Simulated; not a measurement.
# Y: Sc on the Y sites

The calculation used an electronic-structure code, DFT PBE, scalar-relativistic, plane waves, PAW. (420 eV cutoff, 12×8×8 k-mesh, Gaussian smearing of 0.10 eV, no spin polarisation)

The relaxed crystal:

```xyz
4
Lattice="-3.6565 0.0000 0.0000 0.0000 0.0000 -5.6740 0.0000 -6.3332 0.0000" Properties=species:S:1:pos:R:3 pbc="T T T"
Y    -1.8282   -1.0555   -4.2555
Y     0.0000   -4.2221   -4.2555
Y     0.0000   -2.1111   -1.4185
Y    -1.8282   -5.2777   -1.4185
```

Sc takes some of the 4 Y sites (atoms counted from 1 in the order above); cell and atoms are relaxed within the symmetry of each ordered start. The mixing energy is per mixed site over the two end members in this structure and cell, which needn't be the stable phases, so a gain doesn't show that the mixture is stable. These are small ordered cells, not random alloys.

End members: Y at 32.85 Å³/atom and Sc at 24.65 Å³/atom.

Do Y and Sc mix with a gain or a cost in energy here?

With a cost in all cells computed: 28.7 meV/site at x = 0.250 (sites 2), 24.8 meV/site at x = 0.500 (sites 1 4), 48.9 meV/site at x = 0.500 (sites 3 4), 30.9 meV/site at x = 0.750 (sites 2 3 4).

How well does Vegard's rule hold for the volume?

The excess over the straight line is -0.18 % at x = 0.250, -0.44 % at x = 0.500, -0.09 % at x = 0.500, -0.30 % at x = 0.750.

Cost: 6 runs of about 5.8 core-minutes in all, on Intel Xeon 6975P-C (Granite Rapids) (shared hosts).